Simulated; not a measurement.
Li2Te:
```xyz
3
Lattice="0.0000 3.2222 3.2222 3.2222 0.0000 3.2222 3.2222 3.2222 0.0000" Properties=species:S:1:pos:R:3 pbc="T T T"
Li     1.6111     1.6111     1.6111
Li     4.8332     4.8332     4.8332
Te     0.0000     0.0000     0.0000
```

x, y and z are the axes in which the lattice vectors are written.

**Question.** Give the high-frequency dielectric tensor and the Born effective charge tensors of the independent atoms from DFPT, PBEsol (plane waves, PAW).

**Answer.** 
ε∞:
```
5.07  0.00  0.00
0.00  5.07  0.00
0.00  0.00  5.07
```
Z* of atom 1 (Li), rows: field, columns: displacement, in e:
```
0.97  0.00  0.00
0.00  0.97  0.00
0.00  0.00  0.97
```
Z* of atom 3 (Te), rows: field, columns: displacement, in e:
```
-1.93   0.00   0.00
 0.00  -1.93   0.00
 0.00   0.00  -1.93
```

Space group Fm-3m (anti-fluorite). Symmetry was held in the PBEsol relaxation. Scalar-relativistic: spin–orbit coupling is off unless named, which matters more the heavier the elements.

Potentials: the later of the program's two PAW sets.
